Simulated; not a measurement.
KNbO₃ (cubic perovskite)

```xyz
5
Lattice="3.9963 0.0000 0.0000 0.0000 3.9963 0.0000 0.0000 0.0000 3.9963" Properties=species:S:1:pos:R:3 pbc="T T T"
K      0.0000     0.0000     0.0000
Nb     1.9981     1.9981     1.9981
O      0.0000     1.9981     1.9981
O      1.9981     1.9981     0.0000
O      1.9981     0.0000     1.9981
```

The slice is a {100} plane (indices of the conventional cell) through the point (0.500, 0.000, 0.500) (fractional), spanned by u = [100] and v = [010] in vectors of this cell: u (4.00 Å) and v (4.00 Å, at 90° to u). It covers one period; positions are fractions (u, v).

Calculation: r2SCAN (plane waves to 500 eV, PAW, scalar-relativistic). k mesh 8×8×8. Near the nuclei the fields are pseudised (PAW); where an atom keeps semicore shells as valence, they peak there. KNbO3 is run without spin polarisation. KNbO3 was relaxed with its symmetry unable to fall. The PAW data are the program's earlier set. This is a high-temperature form of KNbO3.

Three fields on this plane, each scaled to ten steps between its own extremes (0 low, 9 high; the total valence density on a logarithmic scale, the potential cut 8 eV below its top; x marks points blanked near nuclei; v = 0 in the bottom row):

Map A
```
|xxxxxx76432100000123467xxxxx|
|xxxxxx75432100000123457xxxxx|
|xxxxx8654321111111234568xxxx|
|xxxx876543222222222345678xxx|
|xxx87654433333333333445678xx|
|8887765444444444444444567788|
|8887665444555666555444566788|
|9998765555667777766555567899|
|xxx987666678xxxxx876666789xx|
|xxxx9876778xxxxxxx8776789xxx|
|xxxxx98778xxxxxxxxx87789xxxx|
|xxxxxx988xxxxxxxxxxx889xxxxx|
|xxxxxx988xxxxxxxxxxx889xxxxx|
|xxxxxx988xxxxxxxxxxx889xxxxx|
|xxxxxx988xxxxxxxxxxx889xxxxx|
|xxxxxx988xxxxxxxxxxx889xxxxx|
|xxxxx98778xxxxxxxxx87789xxxx|
|xxxx9876778xxxxxxx8776789xxx|
|xxx987666678xxxxx876666789xx|
|9998765555667777766555567899|
|8887665444555666555444566788|
|8887765444444444444444567788|
|xxx87654433333333333445678xx|
|xxxx876543222222222345678xxx|
|xxxxx8654321111111234568xxxx|
|xxxxxx75432100000123457xxxxx|
|xxxxxx76432100000123467xxxxx|
|xxxxxx76432100000123467xxxxx|
```

Map B
```
|xxxxxx00000000000000000xxxxx|
|xxxxxx00000000000000000xxxxx|
|xxxxx0000000000000000000xxxx|
|xxxx000000000000000000000xxx|
|xxx00000000000000000000000xx|
|0001110000000000000000011100|
|0012221100000000000001122210|
|0024432100000000000001234420|
|xxx775321000xxxxx000123577xx|
|xxxx9742100xxxxxxx0012479xxx|
|xxxxx74210xxxxxxxxx01247xxxx|
|xxxxxx210xxxxxxxxxxx012xxxxx|
|xxxxxx000xxxxxxxxxxx000xxxxx|
|xxxxxx000xxxxxxxxxxx000xxxxx|
|xxxxxx000xxxxxxxxxxx000xxxxx|
|xxxxxx210xxxxxxxxxxx012xxxxx|
|xxxxx74210xxxxxxxxx01247xxxx|
|xxxx9742100xxxxxxx0012479xxx|
|xxx775321000xxxxx000123577xx|
|0024432100000000000001234420|
|0012221100000000000001122210|
|0001110000000000000000011100|
|xxx00000000000000000000000xx|
|xxxx000000000000000000000xxx|
|xxxxx0000000000000000000xxxx|
|xxxxxx00000000000000000xxxxx|
|xxxxxx00000000000000000xxxxx|
|xxxxxx00000000000000000xxxxx|
```

Map C
```
|xxxxxx98520000000002589xxxxx|
|xxxxxx97410000000001479xxxxx|
|xxxxx9852100000000012589xxxx|
|xxxx986310000000000013689xxx|
|xxx87642000112221100024678xx|
|5554331100124555421001133455|
|2222111012357888753210111222|
|5443110114689999986411011344|
|xxx642113689xxxxx986311246xx|
|xxxx7411379xxxxxxx9731147xxx|
|xxxxx63248xxxxxxxxx84236xxxx|
|xxxxxx425xxxxxxxxxxx524xxxxx|
|xxxxxx425xxxxxxxxxxx524xxxxx|
|xxxxxx525xxxxxxxxxxx525xxxxx|
|xxxxxx425xxxxxxxxxxx524xxxxx|
|xxxxxx425xxxxxxxxxxx524xxxxx|
|xxxxx63248xxxxxxxxx84236xxxx|
|xxxx7411379xxxxxxx9731147xxx|
|xxx642113689xxxxx986311246xx|
|5443110114689999986411011344|
|2222111012357888753210111222|
|5554331100124555421001133455|
|xxx87642000112221100024678xx|
|xxxx986310000000000013689xxx|
|xxxxx9852100000000012589xxxx|
|xxxxxx97410000000001479xxxxx|
|xxxxxx98520000000002589xxxxx|
|xxxxxx98520000000002589xxxxx|
```

Problem. Assign the maps to these fields: density of the lowest conduction band (whole band as if filled, smooth part); electron localisation function (ELF); valence electron density.

Solution. A is the valence electron density; B is the density of the lowest conduction band (whole band as if filled, smooth part); C is the electron localisation function (ELF).
